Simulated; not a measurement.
ScAl$_{3}$ (Cu3Au type), relaxed with LDA (plane waves, PAW): a = 4.0311 Å, b = 4.0311 Å, c = 4.0311 Å, α = 90.00°, β = 90.00°, γ = 90.00°.

```
Item                                  Result
------------------------------------  ------
ΔH_f (eV/atom)                         -0.50
B₀ by P(V) fit (GPa)                    96.2
K_Hill (GPa)                            96.6
G_Hill (GPa)                            79.2
highest Γ mode, no LO–TO term (cm⁻¹)     342
Θ_D (K)                                  643
```

The same phase is relaxed and computed with r²SCAN in the same code. What are the cell and these values now?

a = 4.086 Å, b = 4.086 Å, c = 4.086 Å, α = 90.00°, β = 90.00°, γ = 90.00°.

- ΔH_f (eV/atom): -0.49
- B₀ by P(V) fit (GPa): 93.7
- K_Hill (GPa): 94.1
- G_Hill (GPa): 80.0
- highest Γ mode, no LO–TO term (cm⁻¹): 345
- Θ_D (K): 650

All cells were relaxed under the symmetry of their starts (and spin orders); stability against distortions was not tested throughout. Named crystals with no word on spin ran without spin polarisation.

Potentials: the earlier of the program's two PAW sets. The files were generated under PBE; for other functionals the program regenerates the frozen cores, and for LDA and PBEsol the local potential too.

The program is a plane-wave DFT code.

Formation energies count from the lowest solids of the elements computed at the same level, not from gases.
